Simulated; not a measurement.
**BiTe: what a change does to the field gradients**

Base: an entry of the Crystallography Open Database (COD), whose atoms a relaxation with PBE at fixed cell left in place.

```yaml
crystal:
  lattice:
    - [0.00000, 3.23500, 3.23500]
    - [3.23500, 0.00000, 3.23500]
    - [3.23500, 3.23500, 0.00000]
  atoms:
    - { symbol: Bi, position: [0.00000, 0.00000, 0.00000] }
    - { symbol: Te, position: [0.50000, 0.50000, 0.50000] }
```

Atom numbers follow the list; atoms alike are taken as one site, whose name carries the number of the first.

Computed with an electronic-structure code: DFT, PBE, plane waves and PAW, scalar-relativistic, 420 eV cutoff, Γ-centred 13×13×13 k-points, Fermi–Dirac smearing 0.05 eV.

**Question.** Variant: z stretched by 2 %, ions relaxed. What happens to the gradients (10²¹ V/m²)?

**Answer.** 

```
site  atoms  V_zz base  η base  V_zz variant  η variant
  Bi      1       0.00       –         -4.53       0.00
  Te      2       0.00       –         -0.88       0.00
```

The largest change of V_zz is on Bi, from 0.00 to -4.53.

For the variant: With no gap above 0.1 eV, as in a metal, the gradients can converge slowly in k. Spin–orbit coupling is left out, which by the program's warning shifts gradients at and beside heavy atoms such as Bi by some per cent, and by up to a factor of two.

Run times: of two timed runs behind this (inputs of 2 atoms), the shorter needed 7.4 s of wall time and the longer 17 s, on one thread of Intel Xeon Platinum 8488C (Sapphire Rapids). Launch command: `dft run input.yaml --threads 1 --pin off --max-ram 3072MiB --backend cpu --events-out ev --progress --plain --runs-dir out`. The hosts were shared with other jobs. The program was a development build.
